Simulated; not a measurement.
YbSi2Rh2:
```cif
data_Rh2Si2Yb
_chemical_formula_sum 'Yb1 Si2 Rh2'
_space_group_name_H-M_alt 'P 1'
_space_group_IT_number 1
_cell_length_a 5.70828
_cell_length_b 5.70828
_cell_length_c 5.70828
_cell_angle_alpha 138.841
_cell_angle_beta 138.841
_cell_angle_gamma 59.618
loop_
_space_group_symop_operation_xyz
  'x, y, z'
loop_
_atom_site_label
_atom_site_type_symbol
_atom_site_fract_x
_atom_site_fract_y
_atom_site_fract_z
_atom_site_occupancy
Yb1 Yb 0.00000 0.00000 0.00000 1
Si1 Si 0.62321 0.62321 0.00000 1
Si2 Si 0.37679 0.37679 0.00000 1
Rh1 Rh 0.25000 0.75000 0.50000 1
Rh2 Rh 0.75000 0.25000 0.50000 1
```

This is the PBEsol-relaxed structure.

Question: All from plane-wave PAW PBEsol, unless another level is named. Estimate the highest zone-centre frequency.

Answer: 452 cm⁻¹.

Question: Predict the bulk modulus (Birch–Murnaghan fit).

Answer: 1490 kbar.

Space group I4/mmm. The workflow started from a Materials Project entry (that database holds measured and hypothetical structures alike); the Crystallography Open Database copy checked does not list it. Its standing as an ambient phase is unchecked. Symmetry was held in the PBEsol relaxation; of distortions, only those at the zone centre were tested. No spin polarisation was allowed. The 4f shell is in the valence. No Hubbard U is applied. As this level gives no gap, phonon frequencies hold no LO–TO term and depend on the k-mesh and smearing (Fermi–Dirac, 0.1 eV here). Spin–orbit coupling is left out wherever it is not named.

Potentials: the later of the program's two PAW sets.
